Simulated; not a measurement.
A starting guess for Li2O:

```
CELL_PARAMETERS angstrom
      0.00000     2.30500     2.30500
      2.30500     0.00000     2.30500
      2.30500     2.30500     0.00000
ATOMIC_POSITIONS crystal
  O  0.00000 0.00000 0.00000
  Li 0.25000 0.25000 0.25000
  Li 0.75000 0.75000 0.75000
```

Problem. What pressure does LDA (plane waves, PAW) find here?

Solution. -6.2 GPa.

Problem. Cell and atoms are relaxed under the start's symmetry. What changes?

Solution. The volume shrinks by 7.4 % and the energy changes by -12 meV/atom; space group Fm-3m. Structure at the end of this first relaxation, on a 9×9×9 k-mesh:
```
CELL_PARAMETERS angstrom
      0.00000     2.24699     2.24699
      2.24699     0.00000     2.24699
      2.24699     2.24699     0.00000
ATOMIC_POSITIONS crystal
  O  0.00000 0.00000 0.00000
  Li 0.25000 0.25000 0.25000
  Li 0.75000 0.75000 0.75000
```

The LDA relaxation kept the symmetry of its start.

Potentials: the later of the program's two PAW sets.
